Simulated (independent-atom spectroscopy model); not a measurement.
## X-ray reflectivity of NbN / Ru / GaN

Calculated: specular X-ray reflectivity by Parratt recursion with Névot-Croce roughness and Henke factors; no beam divergence or background; θ is the grazing angle of incidence, not 2θ. Photon energy 10000 eV; layers from the top.

```csv
layer,density (g/cm³),thickness (nm),roughness of its top (nm)
NbN,7.5,39.1,0.61
Ru,11.06,4.25,0.36
GaN,6.15,substrate,0.13
```

```
θ (°)  log₁₀ R
 0.07    -0.01
 0.09    -0.01
 0.11    -0.01
 0.13    -0.02
 0.15    -0.02
 0.17    -0.02
 0.19    -0.03
 0.21    -0.03
 0.23    -0.04
 0.25    -0.05
 0.27    -0.06
 0.29    -0.11
 0.31    -0.56
 0.33    -0.59
 0.35    -0.97
 0.37    -0.80
 0.39    -2.63
 0.41    -0.97
 0.43    -1.27
 0.45    -2.48
 0.47    -1.26
 0.49    -1.42
 0.51    -3.20
 0.53    -1.71
 0.55    -1.55
 0.57    -2.19
 0.59    -2.64
 0.61    -1.86
 0.63    -1.98
 0.65    -3.11
 0.67    -2.58
 0.69    -2.16
 0.71    -2.44
 0.73    -4.39
 0.75    -2.77
 0.77    -2.53
 0.79    -2.95
 0.81    -3.99
 0.83    -3.02
 0.85    -2.96
 0.87    -3.51
 0.89    -3.59
 0.91    -3.20
 0.93    -3.43
 0.95    -4.12
 0.97    -3.43
 0.99    -3.28
 1.01    -3.81
 1.03    -4.42
 1.05    -3.38
```

The reflectivity stays below one half from 0.31° on. Away from its ends the grid shows 11 minima deeper than 0.02 in log₁₀ R, and log₁₀ R is -3.4 at 1.05°.
